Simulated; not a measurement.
ZrSiS:
Space group P4/nmm, origin choice 1 (No. 129); a = 3.498 Å, b = 3.498 Å, c = 7.974 Å, α = 90.00°, β = 90.00°, γ = 90.00°

```csv
atom,site,symmetry,x,y,z
Zr,2c,4mm,0.5000,0.0000,0.2715
Si,2a,-4m2,0.0000,0.0000,0.0000
S,2c,4mm,0.0000,0.5000,0.3798
```

Relaxed with the unnamed program at the LDA level (PAW). Indices refer to the conventional cell of P4/nmm, a = 3.498 Å, b = 3.498 Å, c = 7.974 Å, α = 90.00°, β = 90.00°, γ = 90.00°.

### Question
Simulate the powder diffraction pattern (Co Kα, λ = 1.79026 Å; lines above 1 %) up to 2θ = 90°.

### Answer
Simulated powder pattern, Co Kα, λ = 1.79026 Å (kinematic, ideal powder, no thermal factors, no anomalous dispersion; the 30 strongest lines at most, above 1 %, up to 2θ = 90°):

```json
[
 {"2θ (°)": "12.89", "d (Å)": "7.974", "I/Imax (%)": "2.7", "hkl": "(001)"},
 {"2θ (°)": "25.95", "d (Å)": "3.987", "I/Imax (%)": "31", "hkl": "(002)"},
 {"2θ (°)": "32.46", "d (Å)": "3.203", "I/Imax (%)": "100", "hkl": "(101)"},
 {"2θ (°)": "39.36", "d (Å)": "2.658", "I/Imax (%)": "24", "hkl": "(003)"},
 {"2θ (°)": "42.44", "d (Å)": "2.473", "I/Imax (%)": "49", "hkl": "(110)"},
 {"2θ (°)": "44.53", "d (Å)": "2.362", "I/Imax (%)": "38", "hkl": "(111)"},
 {"2θ (°)": "50.05", "d (Å)": "2.116", "I/Imax (%)": "78", "hkl": "(103)"},
 {"2θ (°)": "50.42", "d (Å)": "2.102", "I/Imax (%)": "85", "hkl": "(112)"},
 {"2θ (°)": "53.37", "d (Å)": "1.993", "I/Imax (%)": "7.8", "hkl": "(004)"},
 {"2θ (°)": "59.26", "d (Å)": "1.811", "I/Imax (%)": "3.2", "hkl": "(113)"},
 {"2θ (°)": "61.57", "d (Å)": "1.749", "I/Imax (%)": "40", "hkl": "(200)"},
 {"2θ (°)": "62.24", "d (Å)": "1.732", "I/Imax (%)": "9.0", "hkl": "(104)"},
 {"2θ (°)": "67.96", "d (Å)": "1.602", "I/Imax (%)": "9.2", "hkl": "(202)"},
 {"2θ (°)": "70.44", "d (Å)": "1.552", "I/Imax (%)": "1.0", "hkl": "(114)"},
 {"2θ (°)": "71.34", "d (Å)": "1.535", "I/Imax (%)": "23", "hkl": "(211)"},
 {"2θ (°)": "75.57", "d (Å)": "1.461", "I/Imax (%)": "14", "hkl": "(203)"},
 {"2θ (°)": "76.18", "d (Å)": "1.451", "I/Imax (%)": "16", "hkl": "(105)"},
 {"2θ (°)": "83.21", "d (Å)": "1.348", "I/Imax (%)": "37", "hkl": "(213)"},
 {"2θ (°)": "83.81", "d (Å)": "1.340", "I/Imax (%)": "5.8", "hkl": "(115)"},
 {"2θ (°)": "85.83", "d (Å)": "1.315", "I/Imax (%)": "8.7", "hkl": "(204)"}
]
```

The first step of the workflow began from a Materials Project structure, measured or hypothetical; the Crystallography Open Database files this formula in space group No. 129, but the cells were not matched. Whether it is the stable phase at ambient conditions was not checked. The cell was relaxed with LDA under the symmetry of its start; of distortions, only those at the zone centre were tested. The run is not spin-polarised.

Potentials: the later of the program's two PAW sets.
